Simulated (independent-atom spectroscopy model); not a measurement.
## NaPr₂Cl₆: electron backscattering and penetration

Material: NaPr₂Cl₆, density 3.921 g/cm³ (from a DFT-relaxed cell). Monte Carlo simulation with 6000 electron tracks, free-atom Dirac elastic cross sections and the Joy-Luo stopping power; no straggling, secondaries or channelling.

Input settings:

```yaml
task: "sem"
elements: ["Na", "Pr", "Cl"]
counts: [1, 2, 6]
density: 3.921   # g/cm^3
beam_energy: [2, 15, 25]   # keV
tilt: 30   # deg
```

Beam tilt 30° from the normal.

```csv
beam (keV),backscatter coefficient,mean exit energy / beam energy,depth holding 99 % of tracks (nm),median deposition depth (nm),radius holding 90 % of exits (nm)
2,0.34,0.69,65,19,34
15,0.37,0.73,1400,420,820
25,0.39,0.72,3300,970,2000
```

Run: 1.5 s of CPU time on 1 thread of Intel(R) Xeon(R) Processor @ 2.60GHz (shared host), peak memory 0.87 GiB.
